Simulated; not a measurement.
Cd₅Te₄S:
```xyz
10
Lattice="2.2480 1.2979 18.3654 -2.2480 1.2979 18.3654 0.0000 -2.5957 18.3654" Properties=species:S:1:pos:R:3 pbc="T T T"
Cd     0.0000     0.0000    54.8184
Cd     0.0000     0.0000    33.3306
Cd     0.0000     0.0000    11.1486
Cd     0.0000     0.0000    44.0716
Cd     0.0000     0.0000    21.8974
Te     0.0000     0.0000    30.5179
Te     0.0000     0.0000     8.3506
Te     0.0000     0.0000    41.2734
Te     0.0000     0.0000    19.1009
S      0.0000     0.0000    52.2955
```

Relaxed with PBEsol. Special points in fractions of this cell's reciprocal vectors: Γ (0.000, 0.000, 0.000); T (0.500, 0.500, 0.500); H2 (0.830, 0.170, 0.500); H0 (0.500, -0.170, 0.170); L (0.500, 0.000, 0.000); S0 (0.335, -0.335, 0.000); S2 (0.665, 0.000, 0.335); F (0.500, 0.000, 0.500).

Q: List the band energies nearest the valence-band maximum at these points for PBEsol in a plane-wave PAW code.

A: In eV from the valence-band maximum; about four levels below and three above (degenerate sets whole), none deeper than 8.9 eV; points with the same levels are listed once.

| k | below | above |
|---|---|---|
| Γ | -0.23 -0.23 0.00 0.00 | 0.26 1.53 2.02 |
| T | -0.17 -0.17 -0.03 -0.03 | 0.74 1.39 1.90 |
| H2 | -1.69 -1.63 -1.56 -1.42 | 2.96 3.00 3.16 |
| L | -1.39 -1.18 -0.98 -0.84 | 1.69 2.37 2.70 |
| S0 | -1.70 -1.62 -1.56 -1.42 | 2.95 3.06 3.12 |
| F | -1.42 -1.34 -1.05 -0.89 | 2.03 2.19 2.48 |

Space group R3m. The first step of the workflow began from a Materials Project structure, measured or hypothetical; the Crystallography Open Database copy checked does not list it. Whether it is the stable phase at ambient conditions was not checked. The cell was relaxed with PBEsol under the symmetry of its start; whether a distortion lowers the energy is not shown. Spin–orbit coupling is left out wherever it is not named.

Potentials: the later of the program's two PAW sets.
